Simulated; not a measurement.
A starting guess for BeS:

```yaml
crystal:
  lattice:
    - [2.66211, 0.00000, 0.00000]
    - [0.00000, 2.66211, 0.00000]
    - [0.00000, 0.00000, 2.66211]
  atoms:
    - { symbol: Be, position: [0.00000, 0.00000, 0.00000] }
    - { symbol: S, position: [0.50000, 0.50000, 0.50000] }
```

Task: What pressure does plane-wave PAW PBE find here?

Result: 37.8 GPa.

Task: Cell and atoms are relaxed under the start's symmetry. What changes?

Result: The volume grows by 32.4 % and the energy changes by -300 meV/atom; space group Pm-3m. Structure at the end of this first relaxation, on a coarse k-mesh:
```yaml
crystal:
  lattice:
    - [2.92337, 0.00000, 0.00000]
    - [0.00000, 2.92337, 0.00000]
    - [0.00000, 0.00000, 2.92337]
  atoms:
    - { symbol: Be, position: [0.00000, 0.00000, 0.00000] }
    - { symbol: S, position: [0.50000, 0.50000, 0.50000] }
```

A made-up cell: these elements were put on the sites of a structure type; neither database checked (COD, Materials Project) lists it. COD files the formula under space group No. 216, so this cell is another polymorph or a model. Whether it is the stable phase at ambient conditions was not checked. The cell was relaxed with PBE under the symmetry of its start; its stability against distortions is not shown here.

Potentials: the earlier of the program's two PAW sets.
